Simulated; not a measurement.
Relaxed-ion elastic tensor of NiSb (CsCl type, Pm-3m) in GPa (Voigt order), DFT-PBEsol with PAW potentials; density 9.04 g/cm³, 16.57 Å³ per atom.

```
144  113  113  0.0  0.0  0.0
113  144  113  0.0  0.0  0.0
113  113  144  0.0  0.0  0.0
0.0  0.0  0.0  8.2  0.0  0.0
0.0  0.0  0.0  0.0  8.2  0.0
0.0  0.0  0.0  0.0  0.0  8.2
```

Q: Is the crystal mechanically stable?

A: Yes: the smallest eigenvalue of C is 8.2 GPa.

Q: Work out the Voigt, Reuss and Hill averages.

A: K_V = 123, K_R = 123, K_H = 123; G_V = 11.3, G_R = 10.2, G_H = 10.7 GPa.

Q: Give Young's modulus, Poisson's ratio, Pugh's ratio and the universal anisotropy index.

A: E = 9KG/(3K + G) = 31.3 GPa; ν = 0.46; K/G = 11.50 (ductile by the Pugh limit of 1.75); A_U = 5G_V/G_R + K_V/K_R − 6 = 0.54.

Q: Estimate the sound speeds and the Debye temperature.

A: v_l = √((K + 4G/3)/ρ) = 3900 m/s, v_t = √(G/ρ) = 1090 m/s, mean 1240 m/s; Θ = (h/k)(3n/4πV)^(1/3) v_m = 145 K.

Q: Give the Zener ratio and Young's modulus along [100], [110] and [111].

A: A = 2C44/(C11 − C12) = 0.52; 1/E = S11 − 2(S11 − S12 − S44/2)Γ with Γ = 0, 1/4, 1/3 gives 45.7, 27.3, 24.1 GPa.

Q: Solve the Christoffel equation for the three sound speeds along [100], [110], [111].

A: Eigenvalues of C_ijkl n_j n_l equal ρv². In km/s, slowest first: [100] 0.95, 0.95, 4.00; [110] 0.95, 1.33, 3.89; [111] 1.21, 1.21, 3.85.

The cell is a constructed one: a structure type filled with these elements; neither database checked (COD, Materials Project) lists it. COD files the formula under space group No. 194, so this cell is another polymorph or a model. Its standing as an ambient phase is unchecked. The PBEsol relaxation kept the symmetry of its start; of distortions, only those at the zone centre were tested. The workflow began spin-polarised and lost its moments. As this level gives no gap, shear constants depend on the k-mesh and smearing (Fermi–Dirac, 0.1 eV here). Spin–orbit coupling is left out wherever it is not named.

Potentials: the earlier of the program's two PAW sets. The files were generated under PBE; for other functionals the program regenerates the frozen cores, and for LDA and PBEsol the local potential too.
